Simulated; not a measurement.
Property card for two-dimensional ScAs4Si2

ScAs4Si2:
```yaml
crystal:
  lattice:
    - [3.74527, 0.00000, 0.00000]
    - [-1.87263, 3.24350, 0.00000]
    - [0.00000, 0.00000, 46.00000]
  atoms:
    - { symbol: As, position: [0.33333, 0.66667, 0.39097] }
    - { symbol: Si, position: [0.66667, 0.33333, 0.41442] }
    - { symbol: As, position: [0.66667, 0.33333, 0.46503] }
    - { symbol: Sc, position: [0.00000, 0.00000, 0.50000] }
    - { symbol: As, position: [0.33333, 0.66667, 0.53497] }
    - { symbol: Si, position: [0.33333, 0.66667, 0.58558] }
    - { symbol: As, position: [0.66667, 0.33333, 0.60903] }
```
Free-standing layer in the xy plane with vacuum along z and no interaction between images.

Method: DFT-PBE with PAW potentials. Lattice and atoms are relaxed at this level; other levels are named.

### Structure

```yaml
In-plane lattice: a = 3.745 Å
distance_between_the_outermost_nuclei: 10.03 Å
```

### Electronic structure

```yaml
electronic_character: metallic
work_function: 5.08 eV
Gap with spin–orbit coupling: none
```

### Phonons

```yaml
highest_zone_centre_frequency: 442 cm⁻¹
Dynamical stability at Γ: no clearly imaginary mode
```

Space group P-3m1 (MA2Z4 (octahedral core, outer Z over the far inner Z)-type). The layer was typed in or built on a layer type; whether it exists free-standing was not checked. The cell was relaxed with PBE under the symmetry of its start. The workflow began spin-polarised and lost its moments. The result is a non-magnetic metal; with one Sc atom in the cell, antiferromagnetic order between Sc atoms was not tried. As this level gives no gap, phonon frequencies hold no LO–TO term and depend on the k-mesh and smearing (Fermi–Dirac, 0.1 eV here). Scalar-relativistic: spin–orbit coupling is off unless named, which matters more the heavier the elements.

Potentials: the later of the program's two PAW sets.
